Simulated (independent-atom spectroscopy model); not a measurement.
**Ti₅Te₄: microprobe k-ratios**

Material: Ti₅Te₄, density 6.391 g/cm³ (from a cell in the Crystallography Open Database). k-ratios are calculated against notional pure-element standards by Monte Carlo with 8000 tracks; absorption is included, secondary fluorescence is not, and H to Be give no line.

Beam 20 keV at normal incidence, take-off angle 40°.

| line | mass share (%) | k-ratio | k / mass fraction | escaping fraction | mean depth (nm) |
| --- | --- | --- | --- | --- | --- |
| Ti Kα | 31.9 | 0.304 | 0.95 | 0.82 | 410 |
| Te Lα | 68.1 | 0.656 | 0.96 | 0.88 | 420 |

Run: 0.80 s of CPU time on 1 thread of Intel(R) Xeon(R) Processor @ 2.60GHz (shared host), peak memory 0.87 GiB. The time includes the standards where they had not yet been cached.
